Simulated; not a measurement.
AlN:
```cif
data_Al6N6
_chemical_formula_sum 'Al6 N6'
_space_group_name_H-M_alt 'P 1'
_space_group_IT_number 1
_cell_length_a 3.09450
_cell_length_b 3.09450
_cell_length_c 15.08197
_cell_angle_alpha 90.000
_cell_angle_beta 90.000
_cell_angle_gamma 120.000
loop_
_space_group_symop_operation_xyz
  'x, y, z'
loop_
_atom_site_label
_atom_site_type_symbol
_atom_site_fract_x
_atom_site_fract_y
_atom_site_fract_z
_atom_site_occupancy
Al1 Al 0.00000 0.00000 0.99964 1
Al2 Al 0.00000 0.00000 0.49964 1
Al3 Al 0.66667 0.33333 0.83390 1
Al4 Al 0.33333 0.66667 0.33390 1
Al5 Al 0.66667 0.33333 0.16673 1
Al6 Al 0.33333 0.66667 0.66673 1
N1 N 0.00000 0.00000 0.87449 1
N2 N 0.00000 0.00000 0.37449 1
N3 N 0.66667 0.33333 0.70803 1
N4 N 0.33333 0.66667 0.20803 1
N5 N 0.66667 0.33333 0.04091 1
N6 N 0.33333 0.66667 0.54091 1
```

This is the r²SCAN-relaxed structure.

All from DFT-r²SCAN with PAW potentials, unless another level is named. Give the static dielectric constant ε0 (ions relaxed, cell fixed).

7.92 (xx = yy), 8.34 (zz).

Predict the largest static χ(2) component.

3.3 pm/V.

And the electronic dielectric constant ε∞ (DFPT)?

4.22 (xx = yy), 4.30 (zz).

Space group P6_3mc. A made-up cell: these elements were put on the sites of a structure type. Its sites differ from those of the usual phase in this space group: another stacking or structure type. The r²SCAN relaxation kept the symmetry of its start; phonons on a q-mesh show no instability.

Potentials: the later of the program's two PAW sets.
